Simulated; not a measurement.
Values for one crystal, relaxed and computed with DFT-r²SCAN with PAW potentials; other levels are named.

- Volume per atom = 19.87 Å³
- Band gap = 0.92 eV (indirect)
- Poisson's ratio = 0.23
- Pressure derivative B′ = 4.3
- Gap with spin–orbit coupling = 0.85 eV
- Zone-centre stability = no imaginary mode at Γ
- Valence-band maximum = at Γ

**Question.** Which of these materials gives this?
A) CdSe, zinc blende
B) Li2CeP2, P-3m1 (Li on 2d, Ce on 1a, P on 2d)
C) Y2CN2O2, P-3m1 (Y on 2d, C on 1a, N on 2c, O on 2d)
D) YPO4, I4_1/amd (Y on 4a, P on 4b, O on 16h)

**Answer.** B, Li2CeP2, P-3m1 (Li on 2d, Ce on 1a, P on 2d)

The workflow started from a Materials Project entry (that database holds measured and hypothetical structures alike); the Crystallography Open Database copy checked does not list it. Whether it is the stable phase at ambient conditions was not checked. Symmetry was held in the r²SCAN relaxation. The run is not spin-polarised. The 4f shell is in the valence. No Hubbard U is applied. Spin–orbit coupling is left out wherever it is not named.

Potentials: the later of the program's two PAW sets.
